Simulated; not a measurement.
## PaTe (rocksalt structure)

The computed numbers are results of LDA, scalar-relativistic (collinear spin) in a plane-wave PAW code at 420 eV, Γ-centred 10×10×10 mesh, 0.05 eV Gaussian smearing; PAW files: the program's generated set soft_2.

```
Pa Te
1.0
     0.00000    3.05559    3.05559
     3.05559    0.00000    3.05559
     3.05559    3.05559    0.00000
Pa Te
1 1
Direct
  0.50000 0.50000 0.50000
  0.00000 0.00000 0.00000
```

The cell was built from a prototype; rock salt is the usual structure of such lanthanide and actinide compounds.

Magnetic state: non-magnetic, site spin moments none.

At this volume the pressure is -4.5 GPa, so the search was stopped short, and this level's equilibrium lies at a smaller volume.

The cell has space group Fm-3m (read at 0.01 Å). In it the stress is -4.55, -4.55, -4.55, 0.00, 0.00, 0.00 GPa and the largest force component 0.000 eV/Å. Each change below starts from this cell, without further relaxation. Stress is in GPa, positive in compression, in the order xx, yy, zz, yz, xz, xy; energies are counted from the cell above and are free energies with the smearing's entropy, which match forces and stress in a metal.

Task: What happens when atom 2 (Te) is moved by 0.20 Å along x?

Result: The energy changes by 176.0 meV per cell, and the force on it along the shift is -1.824 eV/Å (−F/u = 9.12 eV/Å²). Stress: 0.13, -4.62, -4.62, 0.00, 0.00, 0.00.
| atom | Fx (eV/Å) | Fy | Fz |
| --- | --- | --- | --- |
| Pa1 | 1.824 | 0.000 | 0.000 |
| Te2 | -1.824 | 0.000 | 0.000 |
In a harmonic crystal the energy would rise by −½F·u = ½ × 9.12 × 0.20² eV = 182.4 meV, close to the run's value; the rest is anharmonic or numerical.

Task: What stress follows from an engineering strain of 1 % in xy, atoms carried along?

Result: -4.55, -4.55, -4.54, 0.00, 0.00, 0.06 GPa; the energy changes by -0.1 meV per cell.
The stress changes with the wrong sign for a stable crystal (a clamped-atom constant of about -6.1 GPa), so the cell is unstable against this strain on this mesh; in a metal a finer mesh can change the sign.

Scalar-relativistic only: spin–orbit splittings of the heavy atoms' levels are missing. The run wasn't fully tested for a lower electronic state. The starting moments died out; a magnetic state reached from other starts isn't excluded.

Time and hardware: 3 timed runs behind this (inputs of 2 atoms) took 4.3 to 12 s of wall time each, on 4 threads (processor not recorded). The program was a development build.
